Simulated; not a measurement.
## TiH4 and its competing phases

Level of theory: DFT PBE, scalar-relativistic, plane waves, PAW. Settings: cutoff 420 eV, Γ-centred meshes spaced at most about 0.3 Å⁻¹, and about 0.25 Å⁻¹ or finer for metals (2π included), Gaussian smearing. No spin polarisation.

Formation energies are uncorrected and refer to the elements' standard structures at the same level (H₂ as a molecule).

All energies are static (0 K, no zero-point motion). With hydrogen, zero-point motion can shift formation energies by some tens of meV/atom.

The competitors are the elements and 4 reference phases of this chemical system (from databases or known types: Ti4H5, Ti4H7, TiH, TiH2), relaxed at the same level; other known phases may be missing.

The candidate was reached from: FeCl4 type (Cmmm).

```cif
data_structure
_symmetry_space_group_name_H-M 'Cmmm'
_symmetry_Int_Tables_number 65
_cell_length_a 3.4196
_cell_length_b 5.5781
_cell_length_c 3.3451
_cell_angle_alpha 90.000
_cell_angle_beta 90.000
_cell_angle_gamma 90.000
_cell_volume 63.81
loop_
_atom_site_label
_atom_site_type_symbol
_atom_site_symmetry_multiplicity
_atom_site_Wyckoff_symbol
_atom_site_fract_x
_atom_site_fract_y
_atom_site_fract_z
_atom_site_occupancy
Ti1 Ti 2 c 0.50000 0.00000 0.50000 1
H1 H 4 j 0.50000 0.66065 0.50000 1
H2 H 4 g 0.27607 0.00000 0.00000 1
```

**Question.** Where does it stand against these competitors?

**Answer.** Not stable. Its formation energy is 0.015 eV/atom. The lowest competing mixture at this composition is this:

```
 phase       space group             source  share of atoms  ΔE_f (eV/atom)
H₂ gas                 -            element          0.4000           0.000
  TiH2  I4/mmm (No. 139)  Materials Project          0.6000          -0.494
```

The mixture lies at -0.296 eV/atom, and the candidate lies 0.31 eV/atom above it. The candidate matches no cell in the subsets of the Crystallography Open Database and the Materials Project at hand. Such a cell could exist only far from equilibrium. Shaken at random and relaxed again it fell by 103 meV/atom, so it probably isn't a firm minimum.
